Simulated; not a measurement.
## KNa3Mg4F12 — quadrupolar parameters

The cell is a computed structure from the Materials Project (it need not be an observed phase).

Space group Pm (No. 6); a = 5.5463, b = 7.8951, c = 5.6111 Å, β = 90.21°.

| site | Wyckoff | site symmetry | x | y | z |
| --- | --- | --- | --- | --- | --- |
| K | 1b | m | 0.4956 | 0.5000 | 0.4800 |
| Na2 | 1b | m | 0.0072 | 0.5000 | 0.9652 |
| Na3 | 1a | m | 0.5015 | 0.0000 | 0.5369 |
| Na4 | 1a | m | 0.0010 | 0.0000 | 0.0283 |
| Mg5 | 2c | 1 | 0.0001 | 0.2448 | 0.4984 |
| Mg6 | 2c | 1 | 0.4994 | 0.7544 | 0.0023 |
| F9 | 2c | 1 | 0.2034 | 0.2883 | 0.2045 |
| F10 | 2c | 1 | 0.2814 | 0.7314 | 0.7196 |
| F11 | 2c | 1 | 0.7866 | 0.7921 | 0.7868 |
| F12 | 2c | 1 | 0.7074 | 0.2096 | 0.2913 |
| F17 | 1b | m | 0.5756 | 0.5000 | 0.9996 |
| F18 | 1b | m | 0.9588 | 0.5000 | 0.5289 |
| F19 | 1a | m | 0.4261 | 0.0000 | 0.9883 |
| F20 | 1a | m | 0.0777 | 0.0000 | 0.4670 |

One atom of each set is listed.

Method: Kohn–Sham DFT, r2SCAN, plane waves and PAW, scalar-relativistic, 500 eV cutoff, Γ-centred 4×3×4 k-points, Fermi–Dirac smearing 0.02 eV.

Conventions: |V_zz| ≥ |V_yy| ≥ |V_xx|, η = (V_xx − V_yy)/V_zz, C_Q = eQV_zz/h.

K-41: I = 3/2, Q = 73.40 mb; 23Na: I = 3/2, Q = 104.0 mb; ²⁵Mg: I = 5/2, Q = 199.4 mb. Quadrupole moments are those of Pyykkö's year-2017 table.

```csv
site,atoms,first shell,"V_xx, V_yy, V_zz (10²¹ V/m²)",η,C_Q (MHz)
K,1,12 F at 2.56–3.30 Å,"-0.10, -0.95, 1.05",0.80,1.86
Na2,1,8 F at 2.40–2.79 Å; also 2 F at 3.16–3.18 Å,"0.076, 0.51, -0.58",0.74,-1.47
Na3,1,8 F at 2.38–2.67 Å,"0.078, 0.36, -0.44",0.64,-1.10
Na4,1,8 F at 2.37–2.75 Å; also 2 F at 3.15 Å,"0.14, 0.44, -0.59",0.51,-1.47
Mg5,2,6 F at 1.99–2.04 Å,"0.043, 0.21, -0.26",0.67,-1.23
Mg6,2,6 F at 1.98–2.05 Å,"0.048, 0.20, -0.25",0.61,-1.20
F9,2,"2 Mg at 2.03 Å, 1 Na at 2.40 Å; also 1 Na at 2.72 Å, 1 K at 2.79 Å","-1.57, -2.49, 4.06",0.23,–
F10,2,"2 Mg at 2.00 Å, angle 162°; also 1 K at 2.56 Å, 3 Na at 2.65–3.15 Å","-1.37, -3.19, 4.56",0.40,–
F11,2,"2 Mg at 2.03 Å, 1 Na at 2.44 Å; also 2 Na at 2.67–2.79 Å, 1 K at 3.30 Å","-1.81, -2.17, 3.98",0.09,–
F12,2,"2 Mg at 2.01 Å, 1 Na at 2.44 Å; also 1 Na at 2.75 Å, 1 K at 2.79 Å","-1.71, -2.38, 4.09",0.16,–
F17,1,"2 Mg at 2.05 Å, 1 Na at 2.40 Å; also 2 K at 2.73–2.95 Å, 1 Na at 3.16 Å","-1.48, -2.87, 4.35",0.32,–
F18,1,"2 Mg at 2.04 Å, angle 164°; also 2 Na at 2.46–3.18 Å, 2 K at 2.58–2.99 Å","-1.69, -3.12, 4.81",0.30,–
F19,1,"2 Mg at 1.98 Å, 1 Na at 2.37 Å; also 3 Na at 2.57–3.20 Å","-1.42, -2.30, 3.71",0.24,–
F20,1,"2 Mg at 1.99 Å, 2 Na at 2.38–2.50 Å; also 2 Na at 3.18–3.22 Å","-1.58, -2.11, 3.69",0.14,–
```

At F10 and F18 V_zz points along the line of its two bonds (within 3°) in each case.

F has no stable isotope with a ground-state quadrupole moment in the table, so no C_Q is given.

Cost: a run of the calculation behind this (20 atoms in its input) took 74 s (wall time) on one thread of Intel Xeon Platinum 8488C (Sapphire Rapids). The command was `dft run input.yaml --threads 1 --pin off --max-ram 2560MiB --backend cpu --events-out ev --progress --plain --runs-dir out`. The host was shared with other jobs. The program was a development build.
